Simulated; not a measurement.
Consider the following.

Ca(CdSb)₂ (space group P-3m1)

```cif
data_CaCd2Sb2
_chemical_formula_sum 'Ca1 Cd2 Sb2'
_space_group_name_H-M_alt 'P-3m1'
_space_group_IT_number 164
_space_group_name_Hall '-P 3 2"'
_cell_length_a 4.63413
_cell_length_b 4.63413
_cell_length_c 7.49041
_cell_angle_alpha 90.000
_cell_angle_beta 90.000
_cell_angle_gamma 120.000
loop_
_atom_site_label
_atom_site_type_symbol
_atom_site_symmetry_multiplicity
_atom_site_Wyckoff_symbol
_atom_site_fract_x
_atom_site_fract_y
_atom_site_fract_z
_atom_site_occupancy
Ca1 Ca 1 a 0.00000 0.00000 0.00000 1
Cd1 Cd 2 d 0.66667 0.33333 0.37017 1
Sb1 Sb 2 d 0.33333 0.66667 0.23503 1
```

This relaxed cell (volume V₀) is scaled evenly in all directions, its shape held. The atoms relax within the cell's symmetry.

All values below come from PBEsol (plane waves to 420 eV, PAW, scalar-relativistic). k mesh 12×12×6 (Γ-centred), Fermi-Dirac smearing 0.05 eV. Energies are smeared free energies. Compression counts positive. With the shape held, the modulus is that of even scaling; a crystal free to change shape is softer. Ca(CdSb)2 was relaxed with its symmetry unable to fall. Spin-orbit coupling is left out, though Sb is heavy. The zero of ΔE is the relaxed starting cell.

The scan covers V/V₀ from 0.840 to 1.160 in 11 points.

Q: What is the fitted pressure derivative B₀′?

A: 4.5.

Q: What bulk modulus at fixed cell shape B₀ follows from a third-order Birch-Murnaghan fit?

A: 45.1 GPa.

(A scan under strain: stresses follow from slopes of the energy per volume, elastic moduli from its curvatures.)
